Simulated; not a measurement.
Input, command and steps of a relaxation.

```yaml
crystal:
  lattice:
    - [3.3978257297, 0.0, 0.0]
    - [0.0, 3.3978257297, 0.0]
    - [0.0, 0.0, 3.3978257297]
  atoms:
    - { symbol: Sc, position: [0.5, 0.5, 0.5] }
    - { symbol: Au, position: [0.0, 0.0, 0.0] }
basis:
  ecutwfc: 420
kpoints:
  mp_grid: { grid: [12, 12, 12] }
hamiltonian:
  xc: pbesol
scf:
  occupations: { method: gaussian, width: 0.1 }
output:
  forces: true
  stress: true
  eigenvalues: true
relax:
  adjacent_minimum: "off"
  f_tol: 0.01
  max_steps: 60
  cell: { stress_tol: 0.1 }
```

```bash
dft run input.yaml --threads 1 --pin off --max-ram 2560MiB --backend cpu --events-out ev --progress --plain --runs-dir out
```

All numbers below come from an electronic-structure code, DFT PBEsol, scalar-relativistic, plane waves, PAW.

Of 5 frames 5 are shown, positions in Å and forces in eV/Å; the SCF threshold varies from step to step. Steps run on the plane waves of an earlier cell, with a Pulay correction in the pressure. The basis is chosen afresh for the last frame, the zero of the energies, and at times for earlier ones too; energy and pressure can step there, also at an unchanged geometry. Where two frames share a geometry here, they differ by under 2 meV/atom and 0.3 GPa. The mark taken_back stands on steps that the optimiser undid.

```xyz
2
Lattice="3.3978 0.0000 0.0000 0.0000 3.3978 0.0000 0.0000 0.0000 3.3978" Properties=species:S:1:pos:R:3:forces:R:3 pbc="T T T" step=1 free_energy_over_end_meV_per_atom=8.91 pressure_GPa=-3.94
Sc    1.6989    1.6989    1.6989    0.0000    0.0000    0.0000
Au    0.0000    0.0000    0.0000    0.0000    0.0000    0.0000
2
Lattice="3.3009 0.0000 0.0000 0.0000 3.3009 0.0000 0.0000 0.0000 3.3009" Properties=species:S:1:pos:R:3:forces:R:3 pbc="T T T" step=2 free_energy_over_end_meV_per_atom=18.10 pressure_GPa=6.64 taken_back
Sc    1.6504    1.6504    1.6504    0.0000    0.0000    0.0000
Au    0.0000    0.0000    0.0000    0.0000    0.0000    0.0000
2
Lattice="3.3604 0.0000 0.0000 0.0000 3.3604 0.0000 0.0000 0.0000 3.3604" Properties=species:S:1:pos:R:3:forces:R:3 pbc="T T T" step=3 free_energy_over_end_meV_per_atom=-0.05 pressure_GPa=-0.37
Sc    1.6802    1.6802    1.6802    0.0000    0.0000    0.0000
Au    0.0000    0.0000    0.0000    0.0000    0.0000    0.0000
2
Lattice="3.3566 0.0000 0.0000 0.0000 3.3566 0.0000 0.0000 0.0000 3.3566" Properties=species:S:1:pos:R:3:forces:R:3 pbc="T T T" step=4 free_energy_over_end_meV_per_atom=-0.13 pressure_GPa=0.02
Sc    1.6783    1.6783    1.6783    0.0000    0.0000    0.0000
Au    0.0000    0.0000    0.0000    0.0000    0.0000    0.0000
2
Lattice="3.3566 0.0000 0.0000 0.0000 3.3566 0.0000 0.0000 0.0000 3.3566" Properties=species:S:1:pos:R:3:forces:R:3 pbc="T T T" step=5 free_energy_over_end_meV_per_atom=0.00 pressure_GPa=0.03
Sc    1.6783    1.6783    1.6783    0.0000    0.0000    0.0000
Au    0.0000    0.0000    0.0000    0.0000    0.0000    0.0000
```

Time: 17 s on 1 thread of Arm Neoverse V2 (shared host), peak memory 0.36 GiB.

Spin–orbit coupling is left out, which can shift energies with elements as heavy as these.